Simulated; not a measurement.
# fluorite-structured CmF₂

Method: PBEsol, scalar-relativistic; collinear spin; PAW, 420 eV, 10×10×10 k-mesh, Gaussian smearing of 0.05 eV; PAW files: the program's generated set soft_2.

```
Cm F
1.0
     0.00000    2.86264    2.86264
     2.86264    0.00000    2.86264
     2.86264    2.86264    0.00000
Cm F
1 2
Direct
  0.00000 0.00000 0.00000
  0.25000 0.25000 0.25000
  0.75000 0.75000 0.75000
```

The cell came from substitution into a structure type; whether the compound takes it is for experiment to say.

Magnetic state: ferromagnetic, site spin moments Cm 6.01 μB.

The cell has space group Fm-3m (read at 0.01 Å). In it the stress is 0.00, 0.00, 0.00, 0.00, 0.00, 0.00 GPa and the largest force component 0.000 eV/Å. Each change below starts from this cell, without further relaxation. Stress is in GPa, positive in compression, in the order xx, yy, zz, yz, xz, xy; energies are counted from the cell above and are free energies with the smearing's entropy, which match forces and stress in a metal.

What happens when atom 1 (Cm) is moved by 0.12 Å along x?

The energy changes by 13.2 meV per cell, and the force on it along the shift is -0.232 eV/Å (−F/u = 1.93 eV/Å²). Stress: 0.42, 0.48, 0.48, 0.00, 0.00, 0.00. Spin moments: Cm 5.95 μB.
| atom | Fx (eV/Å) | Fy | Fz |
| --- | --- | --- | --- |
| Cm1 | -0.232 | 0.000 | 0.000 |
| F2 | 0.116 | 0.000 | 0.000 |
| F3 | 0.116 | 0.000 | 0.000 |
In a harmonic crystal the energy would rise by −½F·u = ½ × 1.93 × 0.12² eV = 13.9 meV, close to the run's value; the rest is anharmonic or numerical.

A single strain component, atoms carried along, gave the stress 0.02, 0.01, 0.01, -0.55, 0.00, 0.00. Which component, and about how large?

An engineering strain of 1 % in yz; the energy changes by 0.7 meV per cell.

Semilocal functionals without a Hubbard U often give a metal, as here, for f-electron compounds that are insulators. Scalar-relativistic only: spin–orbit splittings of the heavy atoms' levels are missing. Site moments are of spin, integrated over atomic spheres. Only parallel moments were tried, so the real magnetic order may be another.

The open shells may stand above their lowest state.

Time and hardware: 3 timed runs behind this (inputs of 3 atoms) needed 6.1 to 11 s of wall time each, on 4 threads of Arm Neoverse V2. Launch command: `dft run input.yaml --threads 4 --pin off --max-ram 4096MiB --backend cpu --events-out ev --progress --plain --runs-dir out`. The hosts were shared, so the times are rough. The program was a development build.
